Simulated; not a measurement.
A starting guess for I:

```xyz
4
Lattice="3.5595 -2.3300 0.0000 3.5595 2.3300 0.0000 0.0000 0.0000 9.7956" Properties=species:S:1:pos:R:3 pbc="T T T"
I      3.5595    -1.6084     1.1510
I      3.5595     1.6084     8.6446
I      3.5595     0.7216     3.7468
I      3.5595    -0.7216     6.0488
```

### Question
What pressure and largest force component does the unnamed program at the r²SCAN level (PAW) find here?

### Answer
1.2 GPa and 0.30 eV/Å.

### Question
Cell and atoms are relaxed under the start's symmetry. What changes?

### Answer
The volume grows by 9.0 % and the energy changes by -16 meV/atom; space group Cmce. Structure at the end of this first relaxation, on a coarse k-mesh:
```xyz
4
Lattice="3.8742 -2.3208 0.0000 3.8742 2.3208 0.0000 0.0000 0.0000 9.8520" Properties=species:S:1:pos:R:3 pbc="T T T"
I      3.8742    -1.6001     1.1816
I      3.8742     1.6001     8.6704
I      3.8742     0.7207     3.7444
I      3.8742    -0.7207     6.1076
```

The r²SCAN relaxation kept the symmetry of its start. A crystal of weakly bound units computed without a dispersion correction: the cell and the soft elastic constants depend strongly on that. Scalar-relativistic: spin–orbit coupling is off unless named, which matters more the heavier the elements.

Potentials: the earlier of the program's two PAW sets. The files were generated under PBE; for other functionals the program regenerates the frozen cores, and for LDA and PBEsol the local potential too.
